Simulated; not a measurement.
InF$_{3}$:
```
CELL_PARAMETERS angstrom
      2.65200     1.53113     4.86462
     -2.65200     1.53113     4.86462
      0.00000    -3.06227     4.86462
ATOMIC_POSITIONS crystal
  In 0.50000 0.50000 0.50000
  In 0.00000 0.00000 0.00000
  F  0.38210 0.75000 0.11790
  F  0.61790 0.25000 0.88210
  F  0.11790 0.38210 0.75000
  F  0.88210 0.61790 0.25000
  F  0.75000 0.11790 0.38210
  F  0.25000 0.88210 0.61790
```

Relaxed with r²SCAN. Special points in fractions of this cell's reciprocal vectors: Γ (0.000, 0.000, 0.000); T (0.500, 0.500, 0.500); H2 (0.767, 0.233, 0.500); H0 (0.500, -0.233, 0.233); L (0.500, 0.000, 0.000); S0 (0.366, -0.366, 0.000); S2 (0.634, 0.000, 0.366); F (0.500, 0.000, 0.500).

Task: List the band energies nearest the valence-band maximum at these points for plane-wave PAW r²SCAN.

Result: In eV from the valence-band maximum; about four levels below and three above (degenerate sets whole), none deeper than 8.9 eV; points with the same levels are listed once.

| k | below | above |
|---|---|---|
| Γ | -0.11 -0.11 -0.05 -0.05 | 5.13 10.90 11.79 |
| T | -0.18 -0.18 -0.18 -0.18 | 7.63 7.63 12.83 12.83 |
| H2 | -0.23 -0.23 -0.11 -0.11 | 8.32 8.32 11.19 11.19 |
| L | -0.28 -0.28 -0.17 -0.17 | 7.80 7.80 12.23 12.23 |
| S0 | -0.23 -0.22 -0.19 -0.06 | 8.05 8.49 11.03 |
| F | -0.27 -0.24 -0.07 0.00 | 7.70 9.43 10.74 |

Space group R-3c. The workflow started from a Materials Project entry (that database holds measured and hypothetical structures alike); the Crystallography Open Database files this formula in space group No. 167, but the cells were not matched. Whether it is the stable phase at ambient conditions was not checked. The r²SCAN relaxation kept the symmetry of its start; its stability against distortions is not shown here. Spin–orbit coupling is left out wherever it is not named.

Potentials: the later of the program's two PAW sets.
